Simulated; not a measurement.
# How much do the gradients of RbBC4N4 depend on the method?

Cell: a measured structure from the Crystallography Open Database (COD) (listed for 566 K), ions relaxed with PBE at fixed cell.

Space group I4_1/a:1 (No. 88); a = 7.1354, c = 14.8197 Å.

| site | Wyckoff | site symmetry | x | y | z |
| --- | --- | --- | --- | --- | --- |
| Rb | 4a | -4.. | 0.0000 | 0.5000 | 0.2500 |
| B | 4b | -4.. | 0.5000 | 0.0000 | 0.2500 |
| C | 16f | 1 | 0.6501 | 0.1049 | 0.1894 |
| N | 16f | 1 | 0.7618 | 0.1837 | 0.1468 |

One atom of each set is listed; the run and its k-mesh use a cell of 20 atoms with edges of 8.96, 8.96, 8.96 Å.

First run. Level of theory: DFT, PBE, plane waves and PAW, scalar-relativistic, 420 eV cutoff, Γ-centred 6×6×6 k-points, Fermi–Dirac smearing 0.05 eV.

| site | V_zz (10²¹ V/m²) | η |
| --- | --- | --- |
| Rb | -1.85 | 0.00 |
| C | -4.47 | 0.05 |
| N | -8.37 | 0.02 |

Second run. The same atoms and settings, except that the functional is r2SCAN and the cutoff is 500 eV.

**Question.** Given the first result, estimate the second.

**Answer.** 

```tsv
site	V_zz	η	change of V_zz
Rb	-1.92	0.00	-0.07
C	-4.84	0.04	-0.37
N	-8.63	0.02	-0.26
```

The largest change of V_zz is on C, from -4.47 to -4.84. In per cent, |V_zz| changes by +4 on Rb, +8 on C, +3 on N (all sites that start above 0.5). Sites with |V_zz| of 0.02 or less aren't listed.

Without spin–orbit coupling (the program notes it for Rb) the gradients can shift by some per cent, and by up to a factor of two, as the program warns. The database entry as given showed forces above 3 eV/Å or a pressure above 30 GPa, though relaxing it moves no atom far.
For the second run: The largest force is 0.9 eV/Å, so the atoms aren't at the calculated equilibrium and relaxing them would move these values.

Run times: of two timed runs behind this (inputs of 20 atoms), the shorter took 2.9 min of wall time and the longer 3.9 min, on 2 threads of Intel Xeon at 2.5 GHz (Skylake/Cascade Lake). Launch command: `dft run input.yaml --threads 2 --pin off --max-ram 5120MiB --backend cpu --events-out ev --progress --plain --runs-dir out`. The hosts were shared, and the program was a development build.
